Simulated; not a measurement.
With the unnamed program at the PBE level (PAW), FeBiO$_{3}$ in the trigonal phase (R3c; Fe on 6a, Bi on 6a, O on 18b) relaxes to a = 5.620 Å, c = 14.035 Å. Its formation energy from the elements is -1.20 eV/atom, with no fitted shifts.

The Kohn–Sham gap is 1.07 eV (smallest direct gap 1.07 eV). The valence maximum lies on the Γ–T line, 81 % of the way from Γ and the conduction minimum at T. Electrons at the band edge weigh 7.5, 7.5, 14 mₑ (principal values). The hole mass is 1.8, 4.9, 4.9 mₑ (principal values). The magnetic state found is antiferromagnetic.

An equation-of-state fit gives a bulk modulus of 85.3 GPa.

Symmetry was held in the PBE relaxation, as lowered by the spin order. The final state is antiferromagnetic, chosen from 4 collinear starts compared on coarse meshes (ties went to the first, and starts can fall back to one state), not a proven ground state. Textbook magnetic order: antiferromagnetic. No Hubbard U is applied. Point labels and valley counts follow the cell and symmetry of the run, lower than the named group. The references are the lowest solids computed at this level, not always the standard phases (solids in place of the gases). Spin–orbit coupling is left out wherever it is not named.

Potentials: the earlier of the program's two PAW sets.
